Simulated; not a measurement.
FePt (L1₀ or tetragonal B2), relaxed with PBE (plane waves, PAW): a = b = 2.7291 Å, c = 3.7628 Å, α = β = γ = 90.00°.

| Quantity | Value |
|---|---|
| ΔH_f (eV/atom) | -0.23 |
| B₀ by P(V) fit (GPa) | 202 |
| spin order and moments (μB) | ferromagnetic; net 1.64 per atom; largest site about 3.0 |

The same phase is relaxed and computed with PBEsol in the same code. What are the cell and these values now?

a = b = 2.688 Å, c = 3.713 Å, α = β = γ = 90.00°.

- ΔH_f (eV/atom): -0.20
- B₀ by P(V) fit (GPa): 233
- spin order and moments (μB): ferromagnetic; net 1.61 per atom; largest site about 2.9

Spin orders computed, not proven ground states: FePt, L1₀ or tetragonal B2 with PBE ferromagnetic; FePt, L1₀ or tetragonal B2 with PBEsol ferromagnetic. All cells were relaxed under the symmetry of their starts (and spin orders); stability against distortions was not tested throughout. Spin–orbit coupling is left out wherever it is not named.

Potentials: the earlier of the program's two PAW sets. The files were generated under PBE; for other functionals the program regenerates the frozen cores, and for LDA and PBEsol the local potential too.

The program is a plane-wave DFT code.

Formation energies count from the lowest solids of the elements computed at the same level, not from gases.
